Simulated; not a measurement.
The relaxed structure here is a generated cell of Y: the first start was made by placing the elements on the sites of a structure type, and the end was not matched to a known phase here, so it may be hypothetical. Known forms of Y include space group No. 194.

One stationary structure of Y. Space group P4₁2₁2 (No. 92). The numbers are results of r2SCAN (plane waves to 500 eV, PAW, scalar-relativistic), not measurements.

```cif
data_Y4
_chemical_formula_sum 'Y4'
_space_group_name_H-M_alt 'P 1'
_space_group_IT_number 1
_cell_length_a 6.26596
_cell_length_b 6.26596
_cell_length_c 3.37621
_cell_angle_alpha 90.000
_cell_angle_beta 90.000
_cell_angle_gamma 90.000
loop_
_space_group_symop_operation_xyz
  'x, y, z'
loop_
_atom_site_label
_atom_site_type_symbol
_atom_site_fract_x
_atom_site_fract_y
_atom_site_fract_z
_atom_site_occupancy
Y1 Y 0.17886 0.17886 0.50000 1
Y2 Y 0.67886 0.32114 0.25000 1
Y3 Y 0.32114 0.67886 0.75000 1
Y4 Y 0.82114 0.82114 0.00000 1
```

For Y, the volume per atom is 33.14 Å³ and the band gap is no gap (metallic). The density of states at the Fermi level comes out as about 0.79 states/eV/atom (0.05 eV Fermi–Dirac broadening, 6×6×11 k-mesh), the shortest distances is Y–Y 3.36 Å and the k-mesh is 6×6×11.

No spin polarisation in the result.

The run could not lose the symmetry of its start: the end is stationary, and may be a saddle point rather than a minimum.
